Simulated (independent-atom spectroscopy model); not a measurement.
# H₅PbCBr₃N₂: photoelectron survey

Material: H₅PbCBr₃N₂, density 3.585 g/cm³ (from a DFT-relaxed cell). Peak areas are calculated for a homogeneous solid (computed cross sections, dipole angular factors, TPP-2M paths, tabulated binding energies of the elements, no chemical shifts). The TPP-2M gap parameter is set to 0, which shortens the paths if the solid is an insulator. Listed are full shells bound by more than 14 eV, with kinetic energy above 150 eV and area above 1 % of the strongest (a doublet is listed only if both partners pass the cuts on binding and kinetic energy, and then whole if its stronger partner passes 1 %); Auger lines and the 2s levels of N, O and F are left out, and shallow levels are bands in real solids.

Input settings:

```yaml
task: "xps"
elements: ["H", "Pb", "C", "Br", "N"]
counts: [5, 1, 1, 3, 2]
density: 3.585   # g/cm^3
photon_energy: 1253.6   # eV
source_analyser_angle: 90   # deg
valence_electrons: 44
tpp_gap_parameter: 0.0   # eV
```

Conditions: photon energy 1253.6 eV, 90° between source and analyser.

```
binding energy (eV)  assignment  relative intensity
               18.1    Pb 5d5/2                11.6
               20.7    Pb 5d3/2                 7.9
               27.0       Br 4s                 4.7
               69.0    Br 3d5/2                45.5
               70.0    Br 3d3/2                31.3
               83.3    Pb 5p3/2                 9.5
              106.4    Pb 5p1/2                 3.5
              136.9    Pb 4f7/2               100.0
              141.7    Pb 4f5/2                77.9
              147.0       Pb 5s                 3.9
              182.0    Br 3p3/2                75.5
              189.0    Br 3p1/2                38.5
              257.0       Br 3s                33.4
              284.2        C 1s                 8.4
              401.6        N 1s                27.4
              412.2    Pb 4d5/2                67.0
              434.3    Pb 4d3/2                42.4
              643.5    Pb 4p3/2                25.4
              761.9    Pb 4p1/2                 6.4
              891.8       Pb 4s                 6.0
```

No peak is listed for H: its lines are not excited, lie outside the range or fall under the cut.
